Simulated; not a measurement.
Al:
```
Al
1.0
    0.00000     2.00699     2.00699
    2.00699     0.00000     2.00699
    2.00699     2.00699     0.00000
Al
1
Direct
  0.00000   0.00000   0.00000
```

Relaxed with PBEsol. Special points in fractions of this cell's reciprocal vectors: Γ (0.000, 0.000, 0.000); X (0.500, 0.000, 0.500); U (0.625, 0.250, 0.625); K (0.375, 0.375, 0.750); L (0.500, 0.500, 0.500); W (0.500, 0.250, 0.750).

Problem. List the band energies nearest the Fermi level at these points for plane-wave PAW PBEsol.

Solution. In eV from the Fermi level; about four levels below and three above (degenerate sets whole), none deeper than 8.9 eV; … stands for higher levels left out; points with the same levels are listed once.

| k | below | above |
|---|---|---|
| Γ | – | … |
| X | -2.97 -1.62 | 5.23 … |
| U | -1.92 -1.40 -0.37 | … |
| L | -4.67 -4.41 | … |
| W | -0.87 -0.87 | 0.11 … |

Space group Fm-3m (fcc (Cu type)). The PBEsol relaxation kept the symmetry of its start.

Potentials: the earlier of the program's two PAW sets. The files were generated under PBE; for other functionals the program regenerates the frozen cores, and for LDA and PBEsol the local potential too.
